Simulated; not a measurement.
Ba (bcc, W type)

```
Ba
1.0
   -2.44026     2.44026     2.44026
    2.44026    -2.44026     2.44026
    2.44026     2.44026    -2.44026
Ba
1
Direct
  0.00000   0.00000   0.00000
```

The volume is varied about the relaxed value V₀ at fixed cell shape. Symmetry pins the atoms to their sites.

The numbers are results of PBEsol (plane waves to 420 eV, PAW, scalar-relativistic), not measurements. k mesh 14×14×14 (Γ-centred), Fermi-Dirac smearing 0.05 eV. E stands for the smeared free energy. Compression counts positive. Ba was relaxed with its symmetry unable to fall. The relaxation of Ba began in Cmcm and ended in this group. ΔE is measured from the relaxed starting cell. The last digit holds for this mesh only.

```
V (Å³/atom)  ΔE (meV/atom)
-----------  -------------
52.313            withheld
53.476                11.9
54.638                 6.5
55.801                 2.8
56.963                 0.7
58.126                 0.0
59.288                 0.7
60.451                 2.6
61.613                 5.6
62.776                 9.7
63.938                14.7
```

Question: Fit a third-order Birch-Murnaghan form (E₀, V₀, B₀, B₀′ free) to the given rows and predict ΔE at V = 52.313.

Answer: Least squares on the 10 given rows: ΔE = E₀ + (9V₀B₀/16)·y²·[2 + (B₀′ − 4)y], y = (V₀/V)^(2/3) − 1, with V₀ = 58.107 Å³/atom, B₀ = 9.200 GPa (160.2 GPa = 1 eV/Å³; the term in eV is multiplied by 1000), B₀′ = 3.17, E₀ = 0.02 meV/atom; root-mean-square residual 0.01 meV/atom. At 52.313 the fit gives 19.2 meV/atom; the calculation gives 19.1 meV/atom, so the extrapolation is off by 0.1 (+0.5 %). For the pressure the fit gives 1.1 GPa against the computed 1.1 GPa.

(A scan under strain: stresses follow from slopes of the energy per volume, elastic moduli from its curvatures.)
